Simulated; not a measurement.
One crystal and one scan (energy against volume) at two levels, PBE (plane waves to 420 eV, PAW, scalar-relativistic) and PBEsol (plane waves to 420 eV, PAW, scalar-relativistic), each from its own relaxed cell and on its own mesh.

The crystal is hypothetical Mo (simple cubic); the cell is scaled evenly about its relaxed volume V₀.

Energies are smeared free energies. Mo is run without spin polarisation. Mo was placed on the given prototype; in this space group it isn't among the measured cells at hand, so it is a hypothetical phase, unless it forms under other conditions; the measured ambient cells at hand have space group No. 229. Mo was relaxed with its symmetry unable to fall. Both scans cover V/V₀ from 0.900 to 1.100.

```json
[
 {"quantity": "Lattice constant a (Å)", "run 1": "2.599", "run 2": "2.569"},
 {"quantity": "Pressure at the smallest volume (GPa)", "run 1": "25.0", "run 2": "27.3"},
 {"quantity": "Energy cost of the largest compression (meV/atom)", "run 1": "125", "run 2": "132"},
 {"quantity": "Energy cost of the largest expansion (meV/atom)", "run 1": "88", "run 2": "93"},
 {"quantity": "Bulk modulus B₀ (third-order Birch-Murnaghan fit) (GPa)", "run 1": "189.7", "run 2": "207.4"},
 {"quantity": "Pressure for 5 % compression (fit) (GPa)", "run 1": "10.9", "run 2": "11.9"}
]
```

Question: Which run is which level?

Answer: Run 1 is PBE, run 2 is PBEsol. PBE gives the higher value for: lattice constant a. PBE gives the lower value for: pressure at the smallest volume; energy cost of the largest compression; energy cost of the largest expansion; bulk modulus B₀; pressure for 5 % compression.

(A scan under strain: stresses follow from slopes of the energy per volume, elastic moduli from its curvatures.)
